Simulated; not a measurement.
Trial structure of ZrSeS, not yet relaxed:

Only a and b repeat, and vacuum parts the sheet from its images along c.

```xyz
3
Lattice="3.8877 0.0000 0.0000 -1.9439 3.3669 0.0000 0.0000 0.0000 17.0000" Properties=species:S:1:pos:R:3 pbc="T T F"
Zr    0.0000    0.0000    8.4100
Se    1.9439    1.1223    9.9580
S     0.0000    2.2446    7.0420
```

The calculation used DFT PBE, scalar-relativistic, plane waves, PAW. Plane waves to 420 eV, a k mesh through Γ of 6×6×1 on the computed 3-atom cell and Gaussian smearing (0.10 eV); no spin polarisation.

Energies over the elements count from the elements' standard structures at the same level, with no fitted energy shifts.

**Question.** How far from equilibrium is it?

**Answer.** The largest force is 0.49 eV/Å, and the energy is −1.43 eV/atom against the elements. The shortest distance is 2.63 Å.

**Question.** Is it a good guess?

**Answer.** A good one: relaxing gains about 0.04 eV/atom in 10 ionic steps and ends at −1.462 eV/atom on the finer mesh. The symmetry stays p3m1 (No. 69). The area per atom shrinks by 7.4 %, from 4.4 to 4.0 Å². The shortest distance goes from 2.63 Å (Zr–S) to 2.57 Å (Zr–S). In-plane cell: a = 3.741 Å, b = 3.741 Å, γ = 120.0°, thickness 3.03 Å between the outermost nuclei. Zr at height 1.39 Å has 3 S at 2.57 Å and 3 Se at 2.71 Å; Se at height 3.03 Å has 3 Zr at 2.71 Å; S at height 0.00 Å has 3 Zr at 2.57 Å.

The last run used a 12×12×1 mesh for its 3-atom cell and Gaussian smearing of 0.02 eV. The reference forms of S and Se are held partly by dispersion forces, which this level lacks. The relaxation can't lower the symmetry of the start, and the grade says only how near the guess is to its own end. A later test with randomly moved atoms came back to the same energy, though modes that don't fit the test's cell weren't probed.

Wall time of the runs with 3 atoms in the input, where recorded: PBE single point, 5.7 s; PBE cell relaxation (2 runs), 34 to 89 s each. They ran on one thread of Arm Neoverse V1. Launch command: `dft run input.yaml --threads 1 --pin off --max-ram 2048MiB --backend cpu --events-out ev --progress --plain --runs-dir out`. Each time covers all that its run computed. The hosts were shared with other jobs. The program was a development build.
